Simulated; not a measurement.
W2CH2O2:
```xyz
7
Lattice="2.9416 0.0000 0.0000 -1.4708 2.5475 0.0000 0.0000 0.0000 41.0000" Properties=species:S:1:pos:R:3 pbc="T T F"
H      0.0000     0.0000    16.8135
O      0.0000     0.0000    17.7907
W      1.4708     0.8492    19.2320
C      0.0000     0.0000    20.5000
W      0.0000     1.6983    21.7680
O      0.0000     0.0000    23.2093
H      0.0000     0.0000    24.1865
```
Free-standing layer in the xy plane with vacuum along z and no interaction between images.

Relaxed with r²SCAN+D4.

Task: Tabulate the total density of states from the unnamed program at the r²SCAN+D4 level (PAW).

Result: States/eV per cell of 7 atoms, means over 0.25 eV bins, energy of the bin centre from the Fermi level.

```csv
E (eV),total
-7.85,2.83
-7.60,2.98
-7.35,3.91
-7.10,3.28
-6.85,1.56
-6.60,8.68
-6.35,9.82
-6.10,1.29
-5.85,1.24
-5.60,3.47
-5.35,1.56
-5.10,0.49
-4.85,0.61
-4.60,0.88
-4.35,1.07
-4.10,1.46
-3.85,1.34
-3.60,1.35
-3.35,0.49
-3.10,0.57
-2.85,1.01
-2.60,0.92
-2.35,0.86
-2.10,0.97
-1.85,1.58
-1.60,1.05
-1.35,0.97
-1.10,0.81
-0.85,1.60
-0.60,3.09
-0.35,1.48
-0.10,2.19
0.15,2.03
0.40,2.20
0.65,2.04
0.90,2.51
1.15,3.27
1.40,5.42
1.65,5.46
1.90,4.09
2.15,6.57
2.40,3.88
```

Space group P-3m1 (M2XT2 MXene (hcp sites)-type). The layer was typed in or built on a layer type; whether it exists free-standing was not checked. The r²SCAN+D4 relaxation kept the symmetry of its start; its stability against distortions is not shown here. The run is not spin-polarised. No Hubbard U is applied. Scalar-relativistic: spin–orbit coupling is off unless named, which matters more the heavier the elements.

Potentials: the later of the program's two PAW sets.
